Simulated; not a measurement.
The relaxed structure here is a generated cell of NbN: the first start was made by placing the elements on the sites of a structure type, and the end was not matched to a known phase here, so it may be hypothetical. Known forms of NbN include space group No. 225.

The end point of a relaxation of NbN. All values below come from PBE (plane waves to 420 eV, PAW, scalar-relativistic).

```
CELL_PARAMETERS angstrom
      1.59850     0.92289     8.99899
     -1.59850     0.92289     8.99899
      0.00000    -1.84579     8.99899
ATOMIC_POSITIONS crystal
  N  0.00543 0.00543 0.00543
  N  0.22687 0.22687 0.22687
  N  0.78203 0.78203 0.78203
  Nb 0.07900 0.07900 0.07900
  Nb 0.30029 0.30029 0.30029
  Nb 0.85639 0.85639 0.85639
```

Q: Find the space group and the Wyckoff positions (tolerance 0.01 Å).

A: Space group R3m, hexagonal axes (No. 160); a = b = 3.197 Å, c = 26.997 Å, α = β = 90.00°, γ = 120.00°

```csv
atom,site,symmetry,x,y,z
N,3a,3m,0.0000,0.0000,0.9946
N,3a,3m,0.0000,0.0000,0.7731
N,3a,3m,0.0000,0.0000,0.2180
Nb,3a,3m,0.0000,0.0000,0.9210
Nb,3a,3m,0.0000,0.0000,0.6997
Nb,3a,3m,0.0000,0.0000,0.1436
```

This is the AFLOW prototype AB_hR6_160_3a_3a (as in SiC).

Q: Give the shortest distances between elements (the closest pairs, up to four, under 3.6 Å).

A: N–Nb 1.98 Å; N–N 3.20 Å; Nb–Nb 3.20 Å.

```json
{
  "volume_per_atom": "13.28 Å³",
  "density": "6.69 g/cm³",
  "band_gap": "no gap (metallic)",
  "Density of states at the Fermi level": "about 0.41 states/eV/atom (0.05 eV Fermi–Dirac broadening, 17×17×17 k-mesh)"
}
```

No spin polarisation in the result.

The run could not lose the symmetry of its start: the end is stationary, and may be a saddle point rather than a minimum.
